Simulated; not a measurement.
Computed properties of FeP4

FeP$_{4}$:
```xyz
10
Lattice="2.4683 -5.0248 0.0000 2.4683 5.0248 0.0000 0.0000 0.0000 5.4366" Properties=species:S:1:pos:R:3 pbc="T T T"
Fe     2.4683     3.2643     4.0774
Fe     2.4683    -3.2643     1.3591
P      1.5764     3.1752     0.7056
P      3.3602    -3.1752     3.4239
P      1.5764    -3.1752     4.7310
P      3.3602     3.1752     2.0127
P      1.4153    -0.1949     4.3527
P      3.5213     0.1949     1.6344
P      1.4153     0.1949     1.0839
P      3.5213    -0.1949     3.8022
```

Space group C222_1 (No. 20); conventional cell a = 4.937 Å, b = 10.050 Å, c = 5.437 Å, α = 90.00°, β = 90.00°, γ = 90.00°.

Method: DFT-LDA with PAW potentials. The cell and atoms are relaxed at this level. Other levels are named where they apply.

### Cell and energy

* **Volume per atom**: 13.49 Å³
* **Density**: 4.43 g/cm³
* **Formation energy from the elements (no fitted shifts)**: -0.54 eV/atom

### Electronic structure

- Band gap: 0.82 eV (indirect)
- Valence-band maximum: at Y (k = 0.500, 0.500, 0.000 in fractions of the reciprocal vectors)
- Conduction-band minimum: on the T–Y line, 22 % of the way from T (k = -0.500, -0.500, 0.388 in fractions of the reciprocal vectors) (2 equivalent valleys)
- Smallest direct gap on the standard path: 1.09 eV
- Electron effective mass: 0.35, 0.70, 1.2 mₑ (principal values)
- Hole effective mass: 0.38, 0.70, 0.97 mₑ (principal values)

### Mechanics

- Bulk modulus (Birch–Murnaghan fit) = 164 GPa
- Pressure derivative B′ = 4.5

### Dielectric response

* **Electronic dielectric constant ε∞ (DFPT)**: 21.9 (xx), 19.0 (yy), 20.9 (zz)
* **Static dielectric constant ε0 (ions relaxed, cell fixed)**: 26.2 (xx), 26.4 (yy), 30.9 (zz)
* **Born charges (a third of the trace)**: Fe -6.81, P +1.26 to +2.14 e

### Phonons

* **Highest zone-centre frequency (without LO–TO term)**: 528 cm⁻¹
* **Zone-centre stability**: no imaginary mode at Γ
* **Dynamical stability on the path**: stable (no imaginary branch)
* **Zero-point energy**: 62.9 meV/atom
* **Vibrational entropy at 300 K**: 17.2 J/(K·mol of atoms)

The first step of the workflow began from a Materials Project structure, measured or hypothetical; the Crystallography Open Database files this formula in space group No. 20, but the cells were not matched. Its standing as an ambient phase is unchecked. The cell was relaxed with LDA under the symmetry of its start. No spin polarisation was allowed. The references are the lowest solids computed at this level, not always the standard phases.

Potentials: the later of the program's two PAW sets.
